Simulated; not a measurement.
Input:

Ge2Sb2Te5:
```xyz
9
Lattice="2.1072 1.2166 17.2074 -2.1072 1.2166 17.2074 0.0000 -2.4332 17.2074" Properties=species:S:1:pos:R:3 pbc="T T T"
Te     0.0000     0.0000     0.0000
Ge     0.0000     0.0000    36.1232
Te     0.0000     0.0000    20.5847
Sb     0.0000     0.0000     5.3870
Te     0.0000     0.0000    41.5331
Te     0.0000     0.0000    10.0890
Sb     0.0000     0.0000    46.2351
Te     0.0000     0.0000    31.0374
Ge     0.0000     0.0000    15.4989
```

This is the PBE+D3(BJ)-relaxed structure. Cartesian axes are those of the cell as given.

All from PBE+D3(BJ) in a plane-wave PAW code, unless another level is named. Predict the band gap.

0.24 eV (indirect).

And the formation energy from the elements (no fitted shifts)?

-0.11 eV/atom.

Predict the valence-band maximum.

at Γ.

Give the conduction-band minimum.

off the standard path, at k = (-0.150, -0.070, 0.328).

Give the weight of the conduction-edge state by species (Voronoi cells).

Te 37 %, Sb 34 %, Ge 29 %.

Next, the weight of the valence-edge state by species (Voronoi cells)?

Te 68 %, Sb 21 %, Ge 11 %.

Space group R-3m. The start of the workflow was typed in or built on a structure type; neither database checked (COD, Materials Project) lists it. It is not the phase usual at ambient conditions (space group No. 164). The PBE+D3(BJ) relaxation kept the symmetry of its start; its stability against distortions is not shown here. The references are the lowest solids computed at this level, not always the standard phases. Scalar-relativistic: spin–orbit coupling is off unless named, which matters more the heavier the elements.

Potentials: the later of the program's two PAW sets.
